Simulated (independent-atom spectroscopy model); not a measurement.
## X-ray fluorescence of SrLaEuNbO₆

Material: SrLaEuNbO₆, density 6.193 g/cm³ (from a DFT-relaxed cell). Calculated with the Sherman equation for a thick sample under monochromatic light: primary fluorescence only, ideal detector. Only a fixed set of main lines is modelled (Kα, Kβ; from Sc Lℓ, Lη, Lα, Lβ1-4,6,15, Lγ1-3; from Gd Mα and Mβ, which are rough), and Siegbahn partners within 80 eV are merged at their weighted mean. Lines under 1 keV or 0.3 % are left out.

Conditions: 30 keV photons, incidence 60°, take-off 40° from the surface.

```
energy (keV)  assignment  relative intensity  depth (μm)
       4.649    La Lα1,2                0.82         2.7
       5.042      La Lβ1                0.61         3.3
       5.143      La Lβ3                0.30         3.4
       5.843    Eu Lα1,2                 2.3         3.5
       6.438      Eu Lβ4                0.39         3.6
       6.457      Eu Lβ1                 1.5         3.6
       6.571      Eu Lβ3                0.58         3.8
       6.844   Eu Lβ2,15                0.47         4.2
      14.142    Sr Kα1,2                98.9          15
      15.832    Sr Kβ1,3                20.0          20
      16.085      Sr Kβ2                 2.7          20
      16.521      Nb Kα2                51.7          17
      16.615      Nb Kα1               100.0          17
      18.617    Nb Kβ1,3                32.2          22
      18.952      Nb Kβ2                 4.9          22
```

The depth is the 1/e sampling depth of each line in this geometry.

No peak is listed for O: its lines are not excited, lie outside the range or fall under the cut.
